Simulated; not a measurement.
**Question.** Ta2C in space group P-3m1 (No. 164; Ta on 2d, C on 1a) is relaxed with PBE in a plane-wave PAW code. What lattice parameters of the conventional cell result?

**Answer.** a = 3.121 Å, c = 4.962 Å.

**Question.** Give the free coordinates with the occupied sites.

**Answer.** In one choice of origin and axes:

```csv
atom,site,symmetry,x,y,z
Ta,2d,3m.,0.3333,0.6667,0.2529
C,1a,-3m.,0.0000,0.0000,0.0000
```

**Question.** Is it a metal or does it have a gap at this level?

**Answer.** No gap at this level.

The first step of the workflow began from a Materials Project structure, measured or hypothetical; the Crystallography Open Database files this formula in space group No. 164, but the cells were not matched. Whether it is the stable phase at ambient conditions was not checked. Symmetry was held in the PBE relaxation; its stability against distortions is not shown here. The run is not spin-polarised. Scalar-relativistic: spin–orbit coupling is off unless named, which matters more the heavier the elements.

Potentials: the later of the program's two PAW sets.
